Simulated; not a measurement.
Tm₃Ru, before and after

The cell of Tm₃Ru is invented: random cell by space group and Wyckoff sites (Fm-3m, No. 225). The dimensions are guesses.

POSCAR.start

```
Tm Ru
1.0
     0.00000    3.53024    3.53024
     3.53024    0.00000    3.53024
     3.53024    3.53024    0.00000
Tm Ru
3 1
Direct
  0.75000 0.75000 0.75000
  0.50000 0.50000 0.50000
  0.25000 0.25000 0.25000
  0.00000 0.00000 0.00000
```

These are results of DFT PBE, scalar-relativistic, plane waves, PAW, and for the lanthanide a 4f-in-core norm-conserving potential, in the program, not measurements. Cutoff 690 eV, Gaussian smearing, Γ-centred meshes. Cell and atoms relax first on a coarse mesh and then on a finer one. In between, the cell is made exact in the group found at 0.06 Å. In metals the finer mesh still leaves noise of several meV/atom or more. The steps can't lower the symmetry of their start. No spin polarisation in the relaxation; trial moments died out in a coarse test.

POSCAR.end

```
Tm Ru
1.0
     0.00000    3.58336    3.58336
     3.58336    0.00000    3.58336
     3.58336    3.58336    0.00000
Tm Ru
3 1
Direct
  0.75000 0.75000 0.75000
  0.50000 0.50000 0.50000
  0.25000 0.25000 0.25000
  0.00000 0.00000 0.00000
```

The symmetry stays Fm-3m (No. 225). The end has the BiF3 (D0_3) type. The volume per atom grows by 4.6 %, from 22.0 to 23.0 Å³. The shortest distance goes from 3.06 Å (Tm–Ru and Tm–Tm) to 3.10 Å (Tm–Ru and Tm–Tm).

For Tm₃Ru, the volume per atom is 23.01 Å³. The density is 10.97 g/cm³. The formation energy is +0.02 eV/atom and the gap on the 12×12×12 mesh of the 4-atom cell is 0 eV (a metal).

The zero of energy is the elements' standard structures at the same level; no fitted shifts are applied. The formation energy is too near zero to say whether this cell lies below the elements.

The last run used Gaussian smearing of 0.10 eV. For metals, differences of a few meV/atom aren't resolved. Trial moments died out on the coarse mesh, so the last step has no spin; another magnetic start might hold. Symmetry constrained the relaxation, so the result can be a saddle point. In all, the 3 runs took 64 s on 1 thread of Arm Neoverse V1, with other jobs on the host.

The lanthanide is trivalent by construction, without f bands, f moments or other valences. The reference runs of the other elements, and any phases without the lanthanide, used 420 eV, which shifts energies against them by under 10 meV/atom. The lanthanide's reference is the lowest of its hcp, dhcp and fcc cells.
